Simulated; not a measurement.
# How far is this La2S3 from the hull?

Method: DFT PBE, scalar-relativistic, plane waves, PAW. Settings: cutoff 420 eV, Γ-centred meshes spaced at most about 0.3 Å⁻¹ (2π included), Gaussian smearing. No spin polarisation.

Formation energies are uncorrected and refer to the elements' standard structures at the same level.

All energies are static (0 K, no zero-point motion). The reference form of S is held partly by dispersion forces, which this level lacks.

The competitors are the elements and 5 reference phases of this chemical system (from databases or known types: La10S19, La2S3, La3S4, LaS, LaS2), relaxed at the same level; other known phases may be missing.

The candidate was reached from: Sn3Pt2 type (P6_3/mmc).

```
CELL_PARAMETERS angstrom
4.57523 0.00000 0.00000
-2.28761 3.96226 0.00000
0.00000 0.00000 15.30673
ATOMIC_POSITIONS crystal
La 0.33333 0.66667 0.12423
La 0.66667 0.33333 0.62423
La 0.33333 0.66667 0.37577
La 0.66667 0.33333 0.87577
S 0.00000 0.00000 0.25000
S 0.00000 0.00000 0.75000
S 0.33333 0.66667 0.93200
S 0.66667 0.33333 0.43200
S 0.33333 0.66667 0.56800
S 0.66667 0.33333 0.06800
```

**Question.** Where does it stand against these competitors?

**Answer.** Not the lowest form: another structure of the same formula lies lower. Its formation energy is -2.087 eV/atom. The lowest competing phase at this composition is this:

```tsv
phase	space group	source	share of atoms	ΔE_f (eV/atom)
La2S3	Pnma (No. 62)	Materials Project	1.0000	-2.207
```

The candidate lies 120 meV/atom above this phase. The candidate matches no cell in the subsets of the Crystallography Open Database and the Materials Project at hand. It is metastable at best. Whether it is a true minimum wasn't tested by phonons.
